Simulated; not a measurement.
The relaxed structure here is a generated cell of P: the first start was made by placing the elements on the sites of a structure type, and the end was not matched to a known phase here, so it may be hypothetical. Known forms of P include space group No. 64.

A relaxed structure of P. Space group P6₃/mmc (No. 194). Calculation: PBEsol (plane waves to 420 eV, PAW, scalar-relativistic).

Space group P6₃/mmc (No. 194); a = b = 3.302 Å, c = 6.174 Å, α = β = 90.00°, γ = 120.00°

```json
[
 {"atom": "P", "site": "2a", "symmetry": "-3m.", "x": "0.0000", "y": "0.0000", "z": "0.0000"},
 {"atom": "P", "site": "2c", "symmetry": "-6m2", "x": "0.3333", "y": "0.6667", "z": "0.2500"}
]
```

```json
{
  "volume_per_atom": "14.57 Å³",
  "band_gap": "no gap (metallic)",
  "Density of states at the Fermi level": "about 0.29 states/eV/atom (0.05 eV Fermi–Dirac broadening, 16×16×8 k-mesh)",
  "shortest_distances": "P–P 2.45 Å",
  "k-mesh": "16×16×8"
}
```

No spin polarisation in the result.

The run could not lose the symmetry of its start, so the end can be a saddle point.

It was reached from a disturbed copy of a P4/nmm (No. 129) cell, against which it lies -0.05 eV/atom.
